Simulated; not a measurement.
TiPbO3:
```yaml
crystal:
  lattice:
    - [3.84271, 0.00000, 0.00000]
    - [0.00000, 3.84271, 0.00000]
    - [0.00000, 0.00000, 4.48549]
  atoms:
    - { symbol: Ti, position: [0.50000, 0.50000, 0.59188] }
    - { symbol: Pb, position: [0.00000, 0.00000, 0.14038] }
    - { symbol: O, position: [0.00000, 0.50000, 0.48894] }
    - { symbol: O, position: [0.50000, 0.00000, 0.48894] }
    - { symbol: O, position: [0.50000, 0.50000, 0.98006] }
```

Tensor components refer to the Cartesian frame of this cell.

Q: Give the proper piezoelectric stress tensor with relaxed ions from the unnamed program at the r²SCAN level (PAW).

A: In C/m², rows x, y, z, Voigt columns; mesh uncertainty up to 0.02.
```
0.00  0.00  0.00  0.00  3.09  0.00
0.00  0.00  0.00  3.09  0.00  0.00
1.54  1.54  2.61  0.00  0.00  0.00
```

The elastic tensor of the same run (GPa):

```
 219   100  65.0   0.0   0.0   0.0
 100   219  65.0   0.0   0.0   0.0
65.0  65.0  45.5   0.0   0.0   0.0
 0.0   0.0   0.0  51.4   0.0   0.0
 0.0   0.0   0.0   0.0  51.4   0.0
 0.0   0.0   0.0   0.0   0.0   103
```

Q: Convert to strain constants d = e·S.

A: In pC/N:
```
  0.0    0.0    0.0    0.0   60.0    0.0
  0.0    0.0    0.0   60.0    0.0    0.0
-16.3  -16.3  104.0    0.0    0.0    0.0
```

Space group P4mm. Its axis ratio c/a = 1.17 departs by over 6 % from that of the usual cell of this phase: another minimum, or an error of the functional. The r²SCAN relaxation kept the symmetry of its start; phonons on a q-mesh show no instability. No spin polarisation was allowed. Scalar-relativistic: spin–orbit coupling is off unless named, which matters more the heavier the elements.

Potentials: the earlier of the program's two PAW sets.
